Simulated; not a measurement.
Here is the system:

InSbO4:
Space group I-4 (No. 82); a = 5.8700 Å, b = 5.8700 Å, c = 7.8040 Å, α = 90.00°, β = 90.00°, γ = 90.00°

```json
[
 {"atom": "In", "site": "2d", "symmetry": "-4..", "x": "0.5000", "y": "0.0000", "z": "0.2500"},
 {"atom": "Sb", "site": "2a", "symmetry": "-4..", "x": "0.0000", "y": "0.0000", "z": "0.0000"},
 {"atom": "O", "site": "8g", "symmetry": "1", "x": "0.2294", "y": "0.1434", "z": "0.1269"}
]
```
(The calculation used a cell of 6 atoms; values per cell refer to that cell.)

This is the r²SCAN-relaxed structure.

Problem. All from the unnamed program at the r²SCAN level (PAW), unless another level is named. Predict the electron effective mass.

Solution. 0.47, 0.52, 0.52 mₑ (principal values).

Problem. Predict the formation energy from the elements (no fitted shifts).

Solution. -1.28 eV/atom.

Problem. Give the hole effective mass.

Solution. 3.1, 4.2, 7.5 mₑ (principal values).

Problem. Give the smallest direct gap on the standard path.

Solution. 2.97 eV.

Problem. And the band gap?

Solution. 2.92 eV (indirect).

Problem. What about the conduction-band minimum?

Solution. at Γ.

The start of the workflow was typed in or built on a structure type; neither database checked (COD, Materials Project) lists it. Whether it is the stable phase at ambient conditions was not checked. Symmetry was held in the r²SCAN relaxation; its stability against distortions is not shown here. The volume moved by 22 % from the start of the relaxation. The references are the lowest solids computed at this level, not always the standard phases (solids in place of the gases). Spin–orbit coupling is left out wherever it is not named.

Potentials: the earlier of the program's two PAW sets. The files were generated under PBE; for other functionals the program regenerates the frozen cores, and for LDA and PBEsol the local potential too.
